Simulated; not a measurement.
### Question
CdS (rock salt, Fm-3m) is relaxed with plane-wave PAW PBE. What lattice parameters of the conventional cell result?

### Answer
a = 5.495 Å.

### Question
Is it a metal or does it have a gap at this level?

### Answer
A gap of 0.26 eV, indirect.

This is a known high-pressure phase of the composition, computed here at zero pressure and temperature. Symmetry was held in the PBE relaxation; its stability against distortions is not shown here. Scalar-relativistic: spin–orbit coupling is off unless named, which matters more the heavier the elements.

Potentials: the later of the program's two PAW sets.
